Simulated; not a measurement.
One stationary structure of Ru. Method: PBEsol (plane waves to 420 eV, PAW, scalar-relativistic).

```cif
data_Ru2
_chemical_formula_sum 'Ru2'
_space_group_name_H-M_alt 'P 1'
_space_group_IT_number 1
_cell_length_a 2.69196
_cell_length_b 2.69196
_cell_length_c 4.24596
_cell_angle_alpha 90.000
_cell_angle_beta 90.000
_cell_angle_gamma 120.000
loop_
_space_group_symop_operation_xyz
  'x, y, z'
loop_
_atom_site_label
_atom_site_type_symbol
_atom_site_fract_x
_atom_site_fract_y
_atom_site_fract_z
_atom_site_occupancy
Ru1 Ru 0.33333 0.66667 0.75000 1
Ru2 Ru 0.66667 0.33333 0.25000 1
```

Question: Find the space group and the Wyckoff positions (tolerance 0.01 Å).

Answer: Space group P6₃/mmc (No. 194); a = 2.692 Å, b = 2.692 Å, c = 4.246 Å, α = 90.00°, β = 90.00°, γ = 120.00°

```csv
atom,site,symmetry,x,y,z
Ru,2d,-6m2,0.6667,0.3333,0.2500
```

This is the hcp (Mg type).

Question: Give the shortest distances between elements (the closest pairs, up to four, under 3.6 Å).

Answer: Ru–Ru 2.63 Å.

| Property | Value |
|---|---|
| Volume per atom | 13.32 Å³ |
| Density | 12.60 g/cm³ |
| Band gap | zero (metallic) |
| Density of states at the Fermi level | about 0.80 states/eV/atom (0.05 eV Fermi–Dirac broadening, 20×20×11 k-mesh) |

No spin polarisation in the result.

The run could not lose the symmetry of its start; a randomly shaken copy of 2 atoms returns to this structure.

All atoms sit on sites fixed by symmetry, so only the cell could relax.
